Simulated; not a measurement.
TmHgCl: competing structures

Level of theory: DFT PBE, scalar-relativistic, plane waves, PAW, and for the lanthanide a 4f-in-core norm-conserving potential. All cells share a 690 eV cutoff and Γ-centred k meshes spaced at most about 0.3 Å⁻¹ (about 0.25 or finer for metals, 2π included). No spin polarisation.

Formation energies are uncorrected and refer to the elements' standard structures at the same level (Cl₂ as a molecule). The references include crystalline Hg.

These are static total energies at zero pressure. The comparison covers the computed candidates alone. These runs have no spin–orbit coupling, which can matter for Hg.

Invented guesses were relaxed alike, and ends that match in structure were merged. ΔE counts from the first row. Coordination counts Cl atoms around Hg and Tm (those within 1.25 times the shortest such distance or 1.15 times the sum of covalent radii, 1.27 where that leaves under three; the shortest distance is added where it exceeds 1.18 times the sum of covalent radii). The ends were matched against large subsets of the Crystallography Open Database and the Materials Project, so a missing match doesn't prove that a structure is unreported.

```csv
#,reached from,type and space group,atoms,Å³/atom,coordination,ΔE (meV/atom),gap on mesh (eV),in databases
1,LaTeCl type (P4/nmm),P4/nmm (No. 129),6,23.6,"Tm 4, Hg 4 from 3.8 Å",0,0.00,no match
2,random cell,P4/mmm (No. 123),3,29.1,"Tm 4, Hg 8 from 4.1 Å",286,0.00,no match
3,CeAlGa type (P-6m2),P-6m2 (No. 187),3,24.7,"Tm 6, Hg 3 from 2.9 Å",522,0.00,no match
4,"ErCoC type (Pmmm), changed on relaxing",P4/mmm (No. 123),3,28.5,"Tm 4, Hg 2 from 3.2 Å",555,0.00,no match
5,LiHPd type (P4/mmm),P4/mmm (No. 123),3,34.8,"Tm 2, Hg 4 from 3.2 Å",645,0.00,no match
```

The lowest: Space group P4/nmm (No. 129), tetragonal, a = 4.160 Å, c = 8.196 Å. Tm has 4 Cl at 2.79 Å, 5 Hg at 3.15–3.22 Å and 4 Tm at 4.16 Å; around Hg lie 5 Tm at 3.15–3.22 Å and 4 Hg at 3.47 Å; around Cl lie 4 Tm at 2.79 Å and 4 Cl at 2.94 Å. Its energy over the elements is −1.00 eV/atom. Whether it is stable depends on the other phases of the system, which aren't compared here. An observed structure of this formula, if there is one, may be missing.

```
Tm Hg Cl
1.0
     4.15976    0.00000    0.00000
     0.00000    4.15976    0.00000
     0.00000    0.00000    8.19587
Tm Hg Cl
2 2 2
Cartesian
  0.0000 2.0799 6.3324
  2.0799 0.0000 1.8635
  0.0000 2.0799 3.1791
  2.0799 0.0000 5.0168
  0.0000 0.0000 0.0000
  2.0799 2.0799 0.0000
```

The second: Space group P4/mmm (No. 123), tetragonal, a = 3.792 Å, c = 6.073 Å. Tm has 4 Cl at 2.68 Å, 2 Hg at 3.04 Å and 4 Tm at 3.79 Å; around Hg lie 2 Tm at 3.04 Å; around Cl lie 4 Tm at 2.68 Å. Counting Cl atoms around Hg and Tm, the first has Tm 4, Hg 4 from 3.8 Å and the second has Tm 4, Hg 8 from 4.1 Å. Cells relaxed within their symmetry can be saddle points. Some structure types and database cells were kept out of the candidates from the start, so a known form may be missing.

The lanthanide is trivalent by construction, without f bands, f moments or other valences. The reference runs of the other elements, and any phases without the lanthanide, used 420 eV, which shifts energies against them by under 10 meV/atom. The lanthanide's reference is the lowest of its hcp, dhcp and fcc cells.
